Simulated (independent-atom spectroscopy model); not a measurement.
# Photoelectron survey of TiZn₂O₄

Material: TiZn₂O₄, density 5.127 g/cm³ (from a DFT-relaxed cell). Simulated survey. Each area is atoms × Dirac-Hartree-Slater cross section × dipole angular factor (unpolarised light) × TPP-2M mean free path, with flat transmission and tabulated elemental binding energies, so there are no chemical shifts. The TPP-2M gap parameter is set to 0, which shortens the paths if the solid is an insulator. At this photon energy non-dipole terms are ignored and TPP-2M is extrapolated. Listed are full shells bound by more than 14 eV, with kinetic energy above 150 eV and area above 1 % of the strongest (a doublet is listed only if both partners pass the cuts on binding and kinetic energy, and then whole if its stronger partner passes 1 %); Auger lines and the 2s levels of N, O and F are left out, and shallow levels are bands in real solids.

Conditions: photon energy 5414.7 eV, 54.7° between source and analyser.

```tsv
binding energy (eV)	assignment	relative intensity
32.6	Ti 3p	2.0
58.7	Ti 3s	3.3
88.6	Zn 3p3/2	13.1
91.4	Zn 3p1/2	7.1
139.8	Zn 3s	17.8
453.8	Ti 2p3/2	10.1
460.2	Ti 2p1/2	5.3
532.0	O 1s	31.0
560.9	Ti 2s	22.1
1021.8	Zn 2p3/2	91.0
1044.9	Zn 2p1/2	48.8
1196.2	Zn 2s	100.0
4966.0	Ti 1s	52.9
```

Question: How do the shares of the listed intensity compare with the atomic fractions?

Answer: Zn: 68.7 % of the intensity, 28.6 % of the atoms; Ti: 23.7 % of the intensity, 14.3 % of the atoms; O: 7.7 % of the intensity, 57.1 % of the atoms. Subshell cross sections and mean free paths differ from peak to peak.
